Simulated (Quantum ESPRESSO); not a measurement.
## GeSi6 (input and log of a self-consistent run)

Simulated, not a measurement. The program is pw.x of Quantum ESPRESSO 7.5 (plane-wave density functional theory). The cell is made up: 7 atoms on a zincblende/diamond lattice with one site empty, with randomly drawn elements, strain and displacements, not relaxed. PseudoDojo standard norm-conserving files (v0.5 for PBE, v0.4.1 for LDA and PBEsol) set the functional; there is no spin polarisation, spin-orbit coupling or dispersion term, and the masses in the input are unused placeholders. A spin-polarised start on this cell or one of its family kept no moment.

Input:

```
&control calculation='scf', pseudo_dir='./dojo.nc.sr.pbe.v0_5.standard.upf', outdir='./o', disk_io='medium', tprnfor=.true., tstress=.true. /
&system ibrav=0, nat=7, ntyp=2, nbnd=29, ecutwfc=77.98206166, nosym=.true., tot_charge=0,
 occupations='smearing', smearing='fd', degauss=0.0073498644
/
&electrons conv_thr=7.350e-09, electron_maxstep=60, /
ATOMIC_SPECIES
Ge 1.0 Ge.upf
Si 1.0 Si.upf
CELL_PARAMETERS angstrom
5.6753 -0.03 -0.031
-0.03 5.6802 -0.0052
-0.031 -0.0052 5.5483
ATOMIC_POSITIONS angstrom
Ge -0.0307 2.8085 2.7779
Si 2.8047 -0.0127 2.7375
Si 2.819 2.8261 -0.0151
Si 1.3886 1.4182 1.4132
Si 1.408 4.274 4.0999
Si 4.2109 1.3842 4.0736
Si 4.2597 4.2309 1.4109
K_POINTS automatic
6 6 6 1 1 1
```

The log is shortened where brackets say so; the opening notice, blank lines, dates and the lines on written files are dropped, and the path of the files is cut. It prints rydbergs, bohrs and kilobars, and counts compression as positive stress.

```
     Program PWSCF v.7.5
     Parallel version (MPI & OpenMP), running on       1 processor cores
     Number of MPI processes:                 1
     Threads/MPI process:                     1
     [start-up lines left out]
     bravais-lattice index     =            0
     lattice parameter (alat)  =      10.7251  a.u.
     unit-cell volume          =    1206.9331 (a.u.)^3
     number of atoms/cell      =            7
     number of atomic types    =            2
     number of electrons       =        38.00
     number of Kohn-Sham states=           29
     kinetic-energy cutoff     =      77.9821  Ry
     charge density cutoff     =     311.9282  Ry
     scf convergence threshold =      7.3E-09
     mixing beta               =       0.7000
     number of iterations used =            8  plain     mixing
     Exchange-correlation= PBE
                           (   1   4   3   4   0   0   0)
     [axes and pseudopotential details left out]
   Cartesian axes
     site n.     atom                  positions (alat units)
         1        Ge     tau(   1) = (  -0.0054092   0.4948494   0.4894578  )
         2        Si     tau(   2) = (   0.4941799  -0.0022377   0.4823394  )
         3        Si     tau(   3) = (   0.4966995   0.4979505  -0.0026606  )
         4        Si     tau(   4) = (   0.2446672   0.2498827   0.2490017  )
         5        Si     tau(   5) = (   0.2480854   0.7530662   0.7223903  )
         6        Si     tau(   6) = (   0.7419482   0.2438920   0.7177563  )
         7        Si     tau(   7) = (   0.7505466   0.7454721   0.2485964  )
     number of k points=   108  Fermi-Dirac smearing, width (Ry)=  0.0073
     Number of k-points >= 100: set verbosity='high' to print them.
     Dense  grid:   112273 G-vectors     FFT dimensions: (  64,  64,  60)
     Estimated max dynamical RAM per process >     128.07 MB
     Initial potential from superposition of free atoms
     starting charge      37.9955, renormalised to      38.0000
     Starting wfcs are   33 randomized atomic wfcs
     total cpu time spent up to now is       27.1 secs
     per-process dynamical memory:   101.5 Mb
     Self-consistent Calculation
     iteration #  1     ecut=    77.98 Ry     beta= 0.70
     Davidson diagonalization with overlap
     ethr =  1.00E-02,  avg # of iterations =  3.1
     Threshold (ethr) on eigenvalues was too large:
     Diagonalizing with lowered threshold
     Davidson diagonalization with overlap
     ethr =  3.32E-04,  avg # of iterations =  6.3
     total cpu time spent up to now is      208.3 secs
     total energy              =    -229.13653172 Ry
     estimated scf accuracy    <       0.14468227 Ry
     iteration #  2     ecut=    77.98 Ry     beta= 0.70
     Davidson diagonalization with overlap
     ethr =  3.81E-04,  avg # of iterations =  2.1
     total cpu time spent up to now is      279.2 secs
     total energy              =    -229.14646799 Ry
     estimated scf accuracy    <       0.03163377 Ry
     iteration #  3     ecut=    77.98 Ry     beta= 0.70
     Davidson diagonalization with overlap
     ethr =  8.32E-05,  avg # of iterations =  3.0
     total cpu time spent up to now is      354.0 secs
     total energy              =    -229.15405630 Ry
     estimated scf accuracy    <       0.00874015 Ry
     iteration #  4     ecut=    77.98 Ry     beta= 0.70
     Davidson diagonalization with overlap
     c_bands:  1 eigenvalues not converged
     ethr =  2.30E-05,  avg # of iterations =  5.3
     total cpu time spent up to now is      442.8 secs
     total energy              =    -229.15554841 Ry
     estimated scf accuracy    <       0.00127526 Ry
     iteration #  5     ecut=    77.98 Ry     beta= 0.70
     Davidson diagonalization with overlap
     c_bands:  1 eigenvalues not converged
     ethr =  3.36E-06,  avg # of iterations =  7.7
     total cpu time spent up to now is      549.0 secs
     total energy              =    -229.15584462 Ry
     estimated scf accuracy    <       0.00012503 Ry
     iteration #  6     ecut=    77.98 Ry     beta= 0.70
     Davidson diagonalization with overlap
     ethr =  3.29E-07,  avg # of iterations =  2.1
     total cpu time spent up to now is      643.7 secs
     total energy              =    -229.15587223 Ry
     estimated scf accuracy    <       0.00005443 Ry
     iteration #  7     ecut=    77.98 Ry     beta= 0.70
     Davidson diagonalization with overlap
     ethr =  1.43E-07,  avg # of iterations =  1.4
     total cpu time spent up to now is      724.0 secs
     total energy              =    -229.15588110 Ry
     estimated scf accuracy    <       0.00000066 Ry
     iteration #  8     ecut=    77.98 Ry     beta= 0.70
     Davidson diagonalization with overlap
     ethr =  1.74E-09,  avg # of iterations =  4.1
     total cpu time spent up to now is      819.9 secs
     total energy              =    -229.15588157 Ry
     estimated scf accuracy    <       0.00000038 Ry
     iteration #  9     ecut=    77.98 Ry     beta= 0.70
     Davidson diagonalization with overlap
     ethr =  9.87E-10,  avg # of iterations =  2.0
     total cpu time spent up to now is      883.9 secs
     total energy              =    -229.15588163 Ry
     estimated scf accuracy    <       0.00000006 Ry
     iteration # 10     ecut=    77.98 Ry     beta= 0.70
     Davidson diagonalization with overlap
     ethr =  1.53E-10,  avg # of iterations =  2.0
     total cpu time spent up to now is      963.1 secs
     End of self-consistent calculation
     Number of k-points >= 100: set verbosity='high' to print the bands.
     the Fermi energy is     4.8150 ev
!    total energy              =    -229.15588164 Ry
     estimated scf accuracy    <          3.9E-09 Ry
     smearing contrib. (-TS)   =      -0.00610279 Ry
     internal energy E=F+TS    =    -229.14977884 Ry
     The total energy is F=E-TS. E is the sum of the following terms:
     one-electron contribution =    -138.06218901 Ry
     hartree contribution      =      85.27902265 Ry
     xc contribution           =     -61.47526222 Ry
     ewald contribution        =    -114.89135025 Ry
     convergence has been achieved in  10 iterations
     Forces acting on atoms (cartesian axes, Ry/au):
     atom    1 type  1   force =     0.00615479    0.00949084    0.00415019
     atom    2 type  2   force =     0.00896334   -0.00475829   -0.00689999
     atom    3 type  2   force =     0.00566775    0.00096244   -0.00383628
     atom    4 type  2   force =     0.01978709   -0.00408443   -0.02403322
     atom    5 type  2   force =     0.00978552   -0.01142626    0.02173287
     atom    6 type  2   force =    -0.02225792    0.00402916    0.02964136
     atom    7 type  2   force =    -0.02810057    0.00578653   -0.02075493
     Total force =     0.068353     Total SCF correction =     0.000115
     Computing stress (Cartesian axis) and pressure
          total   stress  (Ry/bohr**3)                   (kbar)     P=      -52.08
  -0.00038562   0.00002782   0.00001955          -56.73        4.09        2.88
   0.00002782  -0.00040318  -0.00002160            4.09      -59.31       -3.18
   0.00001955  -0.00002160  -0.00027333            2.88       -3.18      -40.21
     init_run     :     26.56s CPU     27.01s WALL (       1 calls)
     electrons    :    899.57s CPU    935.99s WALL (       1 calls)
     forces       :     15.58s CPU     15.79s WALL (       1 calls)
     stress       :     64.77s CPU     65.03s WALL (       1 calls)
     [timing details left out]
     PWSCF        :  16m47.13s CPU  17m25.14s WALL
     JOB DONE.
```

In other units: free energy -3117.825 eV for the cell, pressure -5.21 GPa, largest force component 0.762 eV/Å. A rerun of this cell at 1347 eV and a 8 x 8 x 8 mesh moved values by no more than 0.005 eV in energy, 0.02 GPa in stress and 0.002 eV/Å in force.